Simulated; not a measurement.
**Si₅Mo₂ and its competing phases**

Method: DFT PBE, scalar-relativistic, plane waves, PAW. All cells share a 420 eV cutoff and Γ-centred k meshes spaced about 0.3 Å⁻¹ or finer (0.25 for metals, 2π included). No spin polarisation.

Energies over the elements count from the elements' standard structures at the same level, with no fitted energy shifts.

Temperature and zero-point effects are left out.

The competitors are the elements and 5 reference phases of this chemical system (from databases or known types: Si2Mo, Si2Mo3, Si3Mo5, SiMo, SiMo3), relaxed at the same level; other known phases may be missing.

The candidate was reached from: a cell proposed by chemical analogy.

```
CELL_PARAMETERS angstrom
-1.61865 1.61865 9.13420
1.61865 -1.61865 9.13420
1.61865 1.61865 -9.13420
ATOMIC_POSITIONS crystal
Si 0.28629 0.28629 0.00000
Si 0.71371 0.71371 0.00000
Si 0.00000 0.00000 0.00000
Si 0.42971 0.42971 0.00000
Si 0.57029 0.57029 0.00000
Mo 0.85825 0.85825 0.00000
Mo 0.14175 0.14175 0.00000
```

Task: Is it stable, and against what?

Result: Not stable. Its formation energy is -0.218 eV/atom. The lowest competing mixture at this composition is this:

| phase | space group | source | share of atoms | ΔE_f (eV/atom) |
| --- | --- | --- | --- | --- |
| Si | - | element | 0.1429 | -0.0007 |
| Si2Mo | I4/mmm (No. 139) | COD | 0.8571 | -0.494 |

The lowest database cell of Si (-0.0007) lies slightly below the reference, hence the non-zero entry.

The mixture lies at -0.424 eV/atom, and the candidate lies 0.21 eV/atom above it. The candidate matches no cell in the subsets of the Crystallography Open Database and the Materials Project at hand. A phase this far over the hull is unlikely to be made.
